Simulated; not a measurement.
Phonons of a relaxed structure of Al2Cu by density-functional perturbation theory (low response-accuracy setting, no LO–TO term) at Γ and zone-boundary points with q components 0 or ½ of the primitive reciprocal vectors. The numbers are results of PBE (plane waves to 420 eV, PAW, scalar-relativistic), not measurements. Γ-centred k-mesh 10×10×10, Fermi–Dirac smearing 0.05 eV. The values are rounded to 5 cm⁻¹; in metals and narrow-gap cells they move by 10 % and more with mesh and smearing.

```xyz
6
Lattice="-3.0296 3.0296 2.4369 3.0296 -3.0296 2.4369 3.0296 3.0296 -2.4369" Properties=species:S:1:pos:R:3 pbc="T T T"
Al     0.9591     3.9887     0.0000
Al     0.9591     2.0705     2.4369
Al     2.0705     0.9591     0.0000
Al     2.0705    -0.9591     2.4369
Cu     0.0000     0.0000     1.2185
Cu     0.0000     0.0000     3.6554
```

Space group I4/mcm (No. 140), AFLOW prototype A2B_tI12_140_h_a (C16, as in Al2Cu).

Question: Are there soft modes? Where, and how strong?

Answer: No instability shows at these points (nothing beyond 15i cm⁻¹, the threshold used here). Other wavevectors were not sampled, so this does not prove stability.

Question: Give the phonon wavenumbers.

Answer: 
```json
[
 {"q": "Γ", "wavenumbers (cm⁻¹; i marks imaginary)": "0 (×3), 135 (×2), 145 (×2), 180, 185, 210, 240, 245 (×2), 270, 280, 285 (×2), 310"},
 {"q": "N (½, 0, 0)", "wavenumbers (cm⁻¹; i marks imaginary)": "105 (×2), 125 (×2), 145 (×2), 175 (×2), 200 (×2), 220 (×2), 250 (×2), 265 (×2), 285 (×2)"},
 {"q": "X (½, ½, 0)", "wavenumbers (cm⁻¹; i marks imaginary)": "80, 85, 125, 130, 135, 160 (×3), 180, 225, 240 (×3), 250, 270, 275, 285, 305"},
 {"q": "M (½, ½, ½)", "wavenumbers (cm⁻¹; i marks imaginary)": "110 (×2), 125 (×2), 130, 165 (×2), 185 (×2), 205, 215, 230, 240, 245, 260 (×2), 265, 285"}
]
```

No spin polarisation in the result.
